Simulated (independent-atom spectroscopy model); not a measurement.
## X-ray reflectivity of Cr / MoS₂ / Si

Simulated: specular X-ray reflectivity by Parratt recursion with Névot-Croce roughness and Henke factors; no beam divergence or background; θ is the grazing angle of incidence, not 2θ. Photon energy 8047.8 eV; layers from the top.

```
layer  density (g/cm³)  thickness (nm)  roughness of its top (nm)
   Cr             6.86            48.5                       0.89
 MoS₂             5.05            33.5                       0.54
   Si             2.33       substrate                       0.28
```

(θ (°), log₁₀ R): (0.060, -0.02), (0.070, -0.02), (0.080, -0.02), (0.090, -0.02), (0.100, -0.03), (0.110, -0.03), (0.120, -0.03), (0.130, -0.04), (0.140, -0.04), (0.150, -0.04), (0.160, -0.05), (0.170, -0.05), (0.180, -0.05), (0.190, -0.06), (0.200, -0.06), (0.210, -0.07), (0.220, -0.07), (0.230, -0.08), (0.240, -0.08), (0.250, -0.09), (0.260, -0.09), (0.270, -0.10), (0.280, -0.11), (0.290, -0.12), (0.300, -0.13), (0.310, -0.15), (0.320, -0.17), (0.330, -0.19), (0.340, -0.23), (0.350, -0.28), (0.360, -0.36), (0.370, -0.48), (0.380, -0.60), (0.390, -0.70), (0.400, -0.85), (0.410, -0.97), (0.420, -0.98), (0.430, -1.06), (0.440, -1.20), (0.450, -1.27)

The reflectivity stays below one half from 0.36° on. Away from its ends the grid shows no minima deeper than 0.02 in log₁₀ R, and log₁₀ R is -1.3 at 0.45°.
